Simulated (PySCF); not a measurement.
**Data sheet of the cation H7Si3⁺ (SMILES [SiH3][SiH+][SiH3], charge +1, singlet)**

| quantity | value | level | conditions |
|---|---|---|---|
| highest occupied level | -15.79 eV | HF/def2-TZVPD, PySCF | [1] |
| highest occupied level | -12.23 eV | PBE/def2-TZVPD, PySCF | [1] |
| highest occupied level | -15.52 eV | ωB97X/def2-TZVPD, PySCF | [2] |
| orbital gap | 10.24 eV | HF/def2-TZVPD, PySCF | [1] |
| orbital gap | 2.52 eV | PBE/def2-TZVPD, PySCF | [1] |
| orbital gap | 8.75 eV | ωB97X/def2-TZVPD, PySCF | [2] |

[1] gas phase, geometry PBE0-D3(BJ)/def2-SVP. [2] gas phase, geometry TPSSh-D3(BJ)/def2-SVP.

Levels differ between rows, so values are not all on one footing.
